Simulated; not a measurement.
Input:

YbBPd3:
```yaml
crystal:
  lattice:
    - [4.27405, 0.00000, 0.00000]
    - [0.00000, 4.27405, 0.00000]
    - [0.00000, 0.00000, 4.27405]
  atoms:
    - { symbol: Pd, position: [0.00000, 0.50000, 0.50000] }
    - { symbol: Pd, position: [0.50000, 0.00000, 0.50000] }
    - { symbol: Pd, position: [0.50000, 0.50000, 0.00000] }
    - { symbol: Yb, position: [0.00000, 0.00000, 0.00000] }
    - { symbol: B, position: [0.50000, 0.50000, 0.50000] }
```
The run is spin-polarised, in the one order tried: ferromagnetic.

This is the r²SCAN-relaxed structure. Its cell edge is far longer than the measured 4.088 Å filed in the COD, so the charges belong to an expanded cell.

Question: All from DFT-r²SCAN with PAW potentials, unless another level is named. Give the Bader charges.

Answer: Pd -0.50, Yb +1.50, B 0.00 e.

Space group Pm-3m (cubic perovskite). The workflow started from an entry of the Crystallography Open Database (COD). Whether it is the stable phase at ambient conditions was not checked. The r²SCAN relaxation kept the symmetry of its start; whether a distortion lowers the energy is not shown. Magnetic state: ferromagnetic, the only order run, not a proven ground state. Caveat: open 4f shells can settle in a state that is not the lowest. Other orbital occupations within this spin state were not tried. No Hubbard U is applied. Spin–orbit coupling is left out wherever it is not named.

Potentials: the later of the program's two PAW sets.
